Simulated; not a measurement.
ZrSe (CsCl type, space group No. 221) at seven volumes, plane-wave PAW PBEsol, scaled uniformly. One row is withheld.

```
V (Å³/atom)  P (GPa)
-----------  -------
16.550         15.70
17.096          9.60
17.642          4.41
18.187          0.00
18.733             ?
19.279         -6.94
19.824         -9.64
```

Task: Fit the shown pressures and predict the withheld one.

Result: Third-order Birch–Murnaghan: P = (3/2)B₀(x^(7/2) − x^(5/2))[1 + (3/4)(B′ − 4)(x − 1)] with x = (V₀/V)^(2/3). Least squares on the six rows gives V₀ = 18.188 Å³/atom, B₀ = 135.2 GPa, B′ = 4.39. At V = 18.733, x = 0.9805 and P = -3.74 GPa. The run itself gave -3.75 GPa.

Space group Pm-3m (CsCl type). The cell is a constructed one: a structure type filled with these elements; neither database checked (COD, Materials Project) lists it. Whether it is the stable phase at ambient conditions was not checked. The PBEsol relaxation kept the symmetry of its start; whether a distortion lowers the energy is not shown. No spin polarisation was allowed.

Potentials: the earlier of the program's two PAW sets. The files were generated under PBE; for other functionals the program regenerates the frozen cores, and for LDA and PBEsol the local potential too.
